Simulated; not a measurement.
YOF in space group P4/nmm (No. 129; Y on 2c, O on 2b, F on 2a) at seven volumes, DFT-PBE with PAW potentials, shape and atoms relaxed at each. One row is withheld.

```
V (Å³/atom)  P (GPa)  gap on the k-mesh (eV)
-----------  -------  ----------------------
12.429         14.23                    5.37
12.839             ?                       ?
13.248          3.99                    5.17
13.658         -0.01                    5.06
14.068         -3.40                    4.96
14.478         -6.29                    4.87
14.887         -8.74                    4.78
```

**Question.** Fit the shown pressures and predict the withheld one.

**Answer.** P = (3/2)B₀(x^(7/2) − x^(5/2))[1 + (3/4)(B′ − 4)(x − 1)] with x = (V₀/V)^(2/3). Least squares on the six rows gives V₀ = 13.657 Å³/atom, B₀ = 123 GPa, B′ = 4.42. At V = 12.839, x = 1.0420 and P = 8.71 GPa. The run itself gave 8.69 GPa.

**Question.** Do the same for the gap.

**Answer.** A parabola in y = ln(V/V₀) gives E_g = 5.06 + (-3.3)y + (0)y² eV; at y = -0.0618 that is 5.27 eV. The run gave 5.29 eV.

The first step of the workflow began from a Materials Project structure, measured or hypothetical; the Crystallography Open Database copy checked does not list it. COD files the formula under space group No. 166, so this cell is another polymorph or a model. Whether it is the stable phase at ambient conditions was not checked. The cell was relaxed with PBE under the symmetry of its start; whether a distortion lowers the energy is not shown. The run is not spin-polarised. Spin–orbit coupling is left out wherever it is not named.

Potentials: the later of the program's two PAW sets.
